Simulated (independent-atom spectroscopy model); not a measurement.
Simulated ion backscattering from a thin film (Rutherford cross sections with L'Ecuyer screening, mean atomic weights, no energy loss or resonances); ideal resolution, and atoms about as light as the ion give no peak. Conditions: 2.3 MeV ⁴He ions, scattering angle 120°.

Problem. Which composition gives this spectrum?

```
energy (keV)  relative intensity
        1903                93.7
        2072                66.8
        2116               100.0
```

In this model the signal per atom, relative to the largest, is 0.234 for the peak at 1903, 0.668 for the peak at 2072, 1.00 for the peak at 2116.

A. NdIn₇Cu₅
B. Nd₂In₃Cu
C. NdInCu
D. NdInCu₄

Solution. D. Assignments: 1903 Cu, 2072 In, 2116 Nd. Intensity over signal per atom gives Cu 93.7/0.234 ≈ 400, In 66.8/0.668 ≈ 100, Nd 100.0/1.00 ≈ 100, in the ratio 4 : 1 : 1.
